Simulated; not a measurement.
NbO$_{2}$:
```
NbO2
1.0
   -6.81541     6.81541     2.99662
    6.81541    -6.81541     2.99662
    6.81541     6.81541    -2.99662
Nb O
16 32
Cartesian
  8.35098   5.07784   0.90352
  5.07784  -1.53557   2.40182
 -1.53557   1.73757   3.90013
  1.73757   8.35098  -0.59479
  5.27984   1.73757   0.59479
  1.73757   1.53557   2.09310
  1.53557   5.07784   3.59141
  5.07784   5.27984  -0.90352
 -5.00726   5.11712   3.57460
 -1.69829   5.00726   2.07629
 11.82267   1.69829   0.57798
  1.69829   8.62355   2.07629
 -1.80814   8.51370   0.92033
  1.69829   1.80814  -0.57798
  1.80814   5.11712   0.92033
  5.11712   5.00726   2.41864
  3.72696  -1.69842   0.75500
 -1.69842   3.08844   2.25331
  9.90385   1.69842   0.75500
  8.51383   3.72696  -0.74331
  3.08844   1.69842   3.73993
  8.51383  -3.08844   2.24162
  3.72696   5.11698   0.74331
  5.11698   3.08844   2.24162
  3.58008  -1.71681   3.71576
  5.09860  -3.58008   2.21745
  3.23533   8.53222   0.71914
  8.53222   3.58008   2.21745
  3.23533   1.71681   0.77917
  1.71681   3.58008   2.27748
 10.39549  -1.71681   0.77917
  5.09860   3.23533  -0.71914
  6.43402  -1.73181   0.79512
  5.08360   7.19679  -0.70319
  7.19679   1.73181   0.79512
  1.73181  -0.38138   2.29343
  0.38138   1.73181   3.69980
  8.54721  -0.38138   2.20149
  6.43402   5.08360   0.70319
  5.08360   0.38138   2.20149
 -0.18315   5.14078   0.63961
  5.14078   6.99856   2.13791
  0.18315   8.49004   0.63961
  1.67463  -0.18315   5.13453
  0.18315   1.67463   0.85870
  1.67463   6.63225   2.35701
  6.63225   5.14078  -2.13791
 -1.67463   6.99856   2.35701
```

Relaxed with PBEsol. Special points in fractions of this cell's reciprocal vectors: Γ (0.000, 0.000, 0.000); X (0.000, 0.000, 0.500); M (-0.500, 0.500, 0.500); Z (0.298, 0.298, -0.298); Z0 (-0.298, 0.702, 0.298); P (0.250, 0.250, 0.250); N (0.000, 0.500, 0.000).

### Question
List the band energies nearest the valence-band maximum at these points for DFT-PBEsol with PAW potentials.

### Answer
In eV from the valence-band maximum; about four levels below and three above (degenerate sets whole), none deeper than 8.9 eV; points with the same levels are listed once.

| k | below | above |
|---|---|---|
| Γ | -0.22 -0.22 -0.16 -0.16 | 0.40 0.46 0.46 |
| X | -0.33 -0.33 -0.26 -0.26 | 0.64 0.64 0.68 0.68 |
| M | -0.43 -0.43 -0.42 -0.42 | 0.60 0.60 0.64 0.64 |
| Z | -0.20 -0.16 -0.16 -0.04 | 0.65 0.70 0.74 0.74 |
| P | -0.23 -0.23 -0.06 -0.06 | 0.61 0.61 0.77 0.77 |
| N | -0.21 -0.20 -0.10 -0.02 | 0.61 0.63 0.77 |

Space group I4_1/a. The workflow started from a Materials Project entry (that database holds measured and hypothetical structures alike); the Crystallography Open Database files this formula in space group No. 88, but the cells were not matched. Whether it is the stable phase at ambient conditions was not checked. Symmetry was held in the PBEsol relaxation; its stability against distortions is not shown here. No spin polarisation was allowed. Scalar-relativistic: spin–orbit coupling is off unless named, which matters more the heavier the elements.

Potentials: the earlier of the program's two PAW sets. The files were generated under PBE; for other functionals the program regenerates the frozen cores, and for LDA and PBEsol the local potential too.
